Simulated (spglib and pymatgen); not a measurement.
**ErN in Fm-3m**

Space group Fm-3m (No. 225); a = b = c = 4.8176 Å, α = β = γ = 90.00°

```tsv
atom	site	symmetry	x	y	z
Er	4a	m-3m	0.0000	0.0000	0.0000
N	4b	m-3m	0.5000	0.5000	0.5000
```

Problem. Describe the stacking of atomic layers parallel to (001) and the surface mesh of an ideal cut.

Solution. Surface mesh 3.407 Å × 3.407 Å, angle 90.0°, area 11.60 Å². The stacking repeats (up to a lateral shift) every 2.409 Å. Layers (atoms within 0.1 Å grouped), per mesh:

```json
[
 {"layer": "1", "height (Å)": "0.00", "atoms": "Er N", "formal charge": "0", "gap to next (Å)": "2.41"}
]
```

With formal charges Er +3, N -3: every layer is neutral, Tasker type I (non-polar).

The structure is the DFT-relaxed one (GGA, GGA+U or r2SCAN) of Materials Project entry mp-19830. Analysis: spglib and pymatgen, 0.01 Å.
